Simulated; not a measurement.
## Fields on a plane of ZnGeP2 (chalcopyrite)

```yaml
crystal:
  lattice:
    - [-2.71214, 2.71214, 5.35469]
    - [2.71214, -2.71214, 5.35469]
    - [2.71214, 2.71214, -5.35469]
  atoms:
    - { symbol: Zn, position: [0.75000, 0.25000, 0.50000] }
    - { symbol: Zn, position: [0.00000, 0.00000, 0.00000] }
    - { symbol: Ge, position: [0.25000, 0.75000, 0.50000] }
    - { symbol: Ge, position: [0.50000, 0.50000, 0.00000] }
    - { symbol: P, position: [0.12666, 0.12500, 0.50166] }
    - { symbol: P, position: [0.62334, 0.62500, 0.49834] }
    - { symbol: P, position: [0.37500, 0.87334, 0.99834] }
    - { symbol: P, position: [0.87500, 0.37666, 0.00166] }
```

The slice is a (001) plane (indices of the conventional cell) through the point (0.875, 0.377, 0.002) (fractional), spanned by u = [101] and v = [011] in vectors of this cell: u (5.42 Å) and v (5.42 Å, at 90° to u). It covers one period; positions are fractions (u, v).

Atoms on it: P at (0.50, 0.50); P at (0.00, 0.00).

Level of theory: PBEsol (plane waves to 420 eV, PAW, scalar-relativistic). k mesh 9×9×9. Inside the PAW spheres the values are not all-electron values, and peaks at nuclei hang on which shells count as valence. Relaxed ZnGeP2 has the space group of a phase filed in the COD or a table of measured cells, and wasn't matched to it further. ZnGeP2 was relaxed with its symmetry unable to fall.

```
|  :-=-:....           ....:-=-: |
|..:---:....           ....:---:.|
|::---::.....         .....::---:|
|::::::......         ......:::::|
|:::::.........     .........::::|
|................................|
|................................|
|................................|
|................................|
|................................|
|   .........:::::::::.........  |
|    .......:::::::::::.......   |
|     .....::---:::---::.....    |
|      ....:---:...:---:....     |
|      ....:-=-:. .:-=-:....     |
|       ...:-==:   :==-:...      |
|        ..:-==-. .-==-:..       |
|        ..:-=++===++=-:..       |
|         ..:=*#%%%#*=:..        |
|   ..     .:-+%@@@%+-:.     ..  |
|......    ..:=*#%#*=:..    .....|
|......     .:-=+++=-:.     .....|
|......     ..::---::..     .....|
|:.....     ....:::....     .....|
|--:...     ...........     ...:-|
|+==:..     ...........     ..:==|
|##*=:..    ...........    ..:=*#|
|@@#+-:.     ..     ..     .:-+#@|
|%%%*=:..                 ..:=*%%|
|=+**=-:..               ..:-=**+|
|..-==-:..               ..:-==-.|
|  :==-:...             ...:-==: |
```
Scale: ten equal steps from 0.000 (start of ' ') to 0.067 (end of '@'), in the order ' .:-=+*#%@'. Values: density of the lowest conduction band (whole band as if filled, smooth part) in e/Å³. The map has 32 points along u (one character each, u = 0 at the left) and 32 along v (v = 0 in the bottom row). 

```
|xxx589986421000000000124689985xx|
|xxx899976321000000000123679998xx|
|46899987532100000000012357899986|
|89999986432100000000012346899999|
|99999875321111000001111235789999|
|99988753222111111111111223578899|
|88776532222223333333222222356778|
|66554322222344566654432222234556|
|43332222223467788877643222222333|
|22111122235688999998865322211112|
|00111112356899999999986532111110|
|00000123468999999999998643210000|
|00000123578999865689998753210000|
|00000123679998xxxxx8999763210000|
|00000124689985xxxxx5899864210000|
|00000124678984xxxxx4898764210000|
|00000123678984xxxxx4898763210000|
|00000123578986xxxxx6898753210000|
|0000012357899863x368998753210000|
|00001123467899876789987643211000|
|11111123457888888888887543211111|
|22222223456778888888776533222222|
|33333333345667777777665433333333|
|55555443334455555555544333445555|
|67766554333333333333333334556677|
|78887764332222222222222334677888|
|88888875432111111111112345788888|
|77899876432110000000112346789987|
|24689987532100000000012357899864|
|xxx789875321000000000123578987xx|
|xxx489876321000000000123678984xx|
|xxx489876421000000000124678984xx|
```
Scale: ten equal steps from 0.01 (start of '0') to 0.86 (end of '9'), in the order '0123456789'. Values: electron localisation function (ELF). The map has 32 points along u (one character each, u = 0 at the left) and 32 along v (v = 0 in the bottom row). Points within 0.5 Å of a nucleus are blanked (x), as the pseudised field means little there.
